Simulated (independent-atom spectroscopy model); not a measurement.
## Photoelectron survey of WO₃

Material: WO₃, density 7.16 g/cm³ (nominal value). Simulated survey. Each area is atoms × Dirac-Hartree-Slater cross section × dipole angular factor (unpolarised light) × TPP-2M mean free path, with flat transmission and tabulated elemental binding energies, so there are no chemical shifts. The TPP-2M gap parameter is 2.7 eV. Listed are full shells bound by more than 14 eV, with kinetic energy above 150 eV and area above 1 % of the strongest (a doublet is listed only if both partners pass the cuts on binding and kinetic energy, and then whole if its stronger partner passes 1 %); Auger lines and the 2s levels of N, O and F are left out, and shallow levels are bands in real solids.

Input settings:

```yaml
task: "xps"
elements: ["W", "O"]
counts: [1, 3]
density: 7.16   # g/cm^3
photon_energy: 1486.7   # eV
source_analyser_angle: 54.7   # deg
valence_electrons: 24
tpp_gap_parameter: 2.7   # eV
```

Conditions: photon energy 1486.7 eV, 54.7° between source and analyser.

```
binding energy (eV)  assignment  relative intensity
               31.4     W 4f7/2                63.4
               33.6     W 4f5/2                49.9
               36.8     W 5p3/2                 9.5
               45.3     W 5p1/2                 4.2
               75.6        W 5s                 4.4
              243.5     W 4d5/2               100.0
              255.9     W 4d3/2                68.6
              423.6     W 4p3/2                48.0
              490.4     W 4p1/2                18.5
              532.0        O 1s                74.3
              594.1        W 4s                14.9
```

Task: How do the shares of the listed intensity compare with the atomic fractions?

Result: W: 83.7 % of the intensity, 25.0 % of the atoms; O: 16.3 % of the intensity, 75.0 % of the atoms. Subshell cross sections and mean free paths differ from peak to peak.
